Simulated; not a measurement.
## How settings move the G0W0 gap of Si3Sn (ordering on diamond)

Si3Sn as one 4-atom ordering (R3m) on the diamond lattice, relaxed with r2SCAN; one-shot G0W0 without spin-orbit coupling. No spin polarisation. The prototype was imposed, so other structures may be more stable.

```cif
data_structure
_symmetry_space_group_name_H-M 'R3m:H'
_symmetry_Int_Tables_number 160
_cell_length_a 4.0478
_cell_length_b 4.0478
_cell_length_c 19.9010
_cell_angle_alpha 90.000
_cell_angle_beta 90.000
_cell_angle_gamma 120.000
_cell_volume 282.39
loop_
_atom_site_label
_atom_site_type_symbol
_atom_site_symmetry_multiplicity
_atom_site_Wyckoff_symbol
_atom_site_fract_x
_atom_site_fract_y
_atom_site_fract_z
_atom_site_occupancy
Si1 Si 3 a 0.00000 0.00000 0.00613 1
Si2 Si 3 a 0.33333 0.66667 0.15985 1
Si3 Si 3 a 0.33333 0.66667 0.04201 1
Sn1 Sn 3 a 0.66667 0.33333 0.20867 1
```

Gaps are read over the mesh points alone. G0W0 here is at a finite number of bands, screening cutoff and k mesh, not at the basis limit.

| start | potentials | frequency model | mesh | empty bands | screening cutoff (eV) | Kohn-Sham gap (eV) | G0W0 gap (eV) |
| --- | --- | --- | --- | --- | --- | --- | --- |
| PBE | PAW | contour deformation | 4×4×4 | 516 | 180 | 0.21 | 0.67 |
| PBE | PAW | contour deformation | 4×4×4 | 1001 | 260 | 0.21 | 0.69 |
| HSE06 | PAW | contour deformation | 4×4×4 | 516 | 180 | 0.75 | 0.88 |
| r2SCAN | PAW | contour deformation | 4×4×4 | 516 | 180 | 0.40 | 0.76 |
| PBE0 | PAW | contour deformation | 4×4×4 | 516 | 180 | 1.40 | 1.03 |
| PBE | PAW | Godby-Needs pole | 4×4×4 | 516 | 180 | 0.21 | 0.59 |
| PBE | PAW | contour deformation | 6×6×6 | 152 | 80 | 0.20 | 0.54 |
| PBE | norm-conserving | contour deformation | 4×4×4 | 516 | 180 | 0.20 | 0.67 |

The quasiparticle gap on this mesh is 0.69 eV (Γ to F), against 0.21 eV from PBE: +0.48 eV. Renormalisation factors Z lie between 0.72 and 0.77.

Raising bands and cutoff together moves the gap by +0.02 eV (180 to 260 eV); the last step is small, which bounds nothing strictly. Starting from HSE06 (0.75 eV against PBE's 0.21 eV) gives 0.88 eV, +0.21 eV from G0W0@PBE at the same screening cutoff. Starting from r2SCAN (0.40 eV against PBE's 0.21 eV) gives 0.76 eV, +0.09 eV from G0W0@PBE at the same screening cutoff. Starting from PBE0 (1.40 eV against PBE's 0.21 eV) gives 1.03 eV, +0.36 eV from G0W0@PBE at the same screening cutoff. The Godby-Needs plasmon pole differs from contour deformation by -0.08 eV. Norm-conserving potentials (wave cutoff 980 eV against 420 eV) shift the quasiparticle gap by 0.00 eV and the PBE gap by 0.00 eV. On these meshes the dielectric constant comes out too large, which adds an error that these runs don't bound. r2SCAN runs take a wave cutoff of 500 eV.

The program warns that the k mesh is coarse for exact exchange in some of these runs, so their gaps aren't converged.

Cost: 8 timed runs behind this (inputs of 4 atoms) took 19 to 58 s of wall time each (median 39 s), on one NVIDIA H100 GPU, with 2 threads of AMD EPYC 7R13 (Zen 3). The hosts were shared with other jobs. The program was a development build.
